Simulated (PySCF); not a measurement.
**IZn (SMILES [Zn][I], multiplicity 2): properties at several levels of theory**

```
quantity                         value                     level  conditions
--------------------------  ----------  ------------------------  ----------
dipole moment                   2.54 D  M06-2X/def2-TZVPD, PySCF         [1]
dipole moment                   2.17 D     PBE/def2-TZVPD, PySCF         [1]
dipole moment                   2.52 D   ωB97X/def2-TZVPD, PySCF         [1]
mean static polarisability  73.6 bohr³  M06-2X/def2-TZVPD, PySCF         [1]
mean static polarisability  75.6 bohr³     PBE/def2-TZVPD, PySCF         [1]
mean static polarisability  75.6 bohr³   ωB97X/def2-TZVPD, PySCF         [1]
```

[1] gas phase, geometry B3LYP-D3(BJ)/def2-TZVP.

Levels differ between rows, so values are not all on one footing.
